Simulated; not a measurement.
In r²SCAN in a plane-wave PAW code, SiMo2C in the hexagonal phase (P6_3/mmc; Si on 2d, Mo on 4f, C on 2a) relaxes to a = 3.106 Å, c = 12.261 Å. Si has 6 nearest neighbours from 2.63 Å (trigonal prismatic); C has 6 nearest neighbours from 2.13 Å (octahedral). Its formation energy from the elements is -0.098 eV/atom, with no fitted shifts.

Electronic character: metallic (no gap). Gap from r²SCAN with spin–orbit coupling: none (metallic).

An equation-of-state fit gives a bulk modulus of 231 GPa. The relaxed-ion elastic constants in GPa are C11 = 320, C12 = 155, C13 = 211, C33 = 348, C44 = 142. The elastic constants imply a Debye temperature near 504 K. Bader charges are Si -0.41, Mo +0.94, C -1.47 e.

The start of the workflow was typed in or built on a structure type; neither database checked (COD, Materials Project) lists it. Its standing as an ambient phase is unchecked. The r²SCAN relaxation kept the symmetry of its start; its stability against distortions is not shown here. The run is not spin-polarised. As this level gives no gap, shear constants depend on the k-mesh and smearing (Fermi–Dirac, 0.1 eV here). The elemental references are diamond-structure Si, bcc Mo and graphite, computed at the same level. Spin–orbit coupling is left out wherever it is not named.

Potentials: the later of the program's two PAW sets.
